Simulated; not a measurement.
Input and command of a plane-wave DFT calculation:

```yaml
crystal:
  lattice:
    - [3.2350065616, 0.0, 0.0]
    - [0.0, 3.2350065616, 0.0]
    - [0.0, 0.0, 8.1679792044]
  atoms:
    - { symbol: Ga, position: [0.5, 0.0, 0.9145519509] }
    - { symbol: Ga, position: [0.0, 0.5, 0.0854480491] }
    - { symbol: Al, position: [0.0, 0.5, 0.415148091] }
    - { symbol: Al, position: [0.5, 0.0, 0.584851909] }
    - { symbol: Re, position: [0.0, 0.5, 0.7303506296] }
    - { symbol: Re, position: [0.5, 0.0, 0.2696493704] }
basis:
  ecutwfc: 420
kpoints:
  mp_grid: { grid: [6, 6, 4] }
hamiltonian:
  xc: pbesol
scf:
  occupations: { method: gaussian, width: 0.1 }
output:
  forces: true
  stress: true
  eigenvalues: true
relax:
  adjacent_minimum: "off"
  f_tol: 0.05
  max_steps: 60
  cell: { stress_tol: 0.5 }
```

```bash
dft run input.yaml --threads 1 --pin off --max-ram 2560MiB --backend cpu --events-out ev --progress --plain --runs-dir out
```

Processor: Arm Neoverse V2, 1 thread, on a host shared with other jobs.

Task: How long does it run, and how much memory does it take?

Result: About 31 s on 1 thread of Arm Neoverse V2 (shared host), peak memory 0.41 GiB. It solves 38 bands at 30 k points (the mesh reduced by symmetry) with about 1669 plane waves (on the last cell), in 34 SCF iterations over 5 ionic steps.
